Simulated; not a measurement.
FeSi:
```cif
data_Fe4Si4
_chemical_formula_sum 'Fe4 Si4'
_space_group_name_H-M_alt 'P213'
_space_group_IT_number 198
_space_group_name_Hall 'P 2ac 2ab 3'
_cell_length_a 4.40333
_cell_length_b 4.40333
_cell_length_c 4.40333
_cell_angle_alpha 90.000
_cell_angle_beta 90.000
_cell_angle_gamma 90.000
loop_
_atom_site_label
_atom_site_type_symbol
_atom_site_symmetry_multiplicity
_atom_site_Wyckoff_symbol
_atom_site_fract_x
_atom_site_fract_y
_atom_site_fract_z
_atom_site_occupancy
Fe1 Fe 4 a 0.13688 0.13688 0.13688 1
Si1 Si 4 a 0.84101 0.84101 0.84101 1
```

Relaxed with PBEsol.

Q: Decompose the optical modes at the zone centre into irreducible representations, and say which are infrared and Raman allowed.

A: Point group 23: Γ_opt = 2A + 2E + 5T. Infrared: T. Raman: A, E, T.

Q: Assign frequencies (DFPT, PBEsol (plane waves, PAW); without the LO–TO term).

A: E 214, T 236, A 249, T 308, T 351, E 353, T 376, A 414, T 479 cm⁻¹.

Space group P2_13. Symmetry was held in the PBEsol relaxation. The workflow began spin-polarised and lost its moments.

Potentials: the later of the program's two PAW sets.
